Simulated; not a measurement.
## Si₂Mo — quadrupolar parameters

The cell is a structure deposited in the COD, ions relaxed with PBE at fixed cell.

```
Si Mo
1.0
    -1.60000    1.60000    3.93050
     1.60000   -1.60000    3.93050
     1.60000    1.60000   -3.93050
Si Mo
2 1
Direct
  0.33493 0.33493 0.00000
  0.66507 0.66507 0.00000
  0.00000 0.00000 0.00000
```

Atom numbers follow the list; atoms alike are taken as one site, whose name carries the number of the first.

The numbers come from a DFT calculation (PBE, plane waves and PAW, scalar-relativistic, 420 eV cutoff, Γ-centred 20×20×20 k-points, Fermi–Dirac smearing 0.05 eV).

V_zz is the principal component of the electric field gradient with the largest magnitude, η = (V_xx − V_yy)/V_zz and C_Q = eQV_zz/h.

⁹⁷Mo: I = 5/2, Q = 255.0 mb. Nuclear quadrupole moments: year-2017 set (Pyykkö).

```json
{"site": "Si", "atoms (order as listed)": "1, 2", "first shell": "5 Si at 2.60–2.63 Å, 5 Mo at 2.61–2.63 Å", "V_zz (10²¹ V/m²)": "-1.08", "η": "0.00", "C_Q (MHz)": "–"}
{"site": "Mo", "atoms (order as listed)": "3", "first shell": "10 Si at 2.61–2.63 Å", "V_zz (10²¹ V/m²)": "-5.84", "η": "0.00", "C_Q (MHz)": "-36.0"}
```

An axis of threefold or higher order runs through Si and Mo, so V_zz lies along it and η is zero.

Si has no stable isotope with a ground-state quadrupole moment in the table, so no C_Q is given.

The run finds no gap above 0.1 eV (a metal, or nearly one), so the gradients can move by 10 % or more with the k-mesh. Without spin–orbit coupling (the program notes it for Mo) the gradients can shift by some per cent, and by up to a factor of two, as the program warns.

The relaxation (3 steps) took 48 s of wall time (48 s of CPU time) and 0.69 GiB at its peak, on 1 thread of Arm Neoverse V1 (aarch64; 8 cores open to the job, memory cap 3.0 GiB, no GPU), a shared host with a load of 0.5 a core.
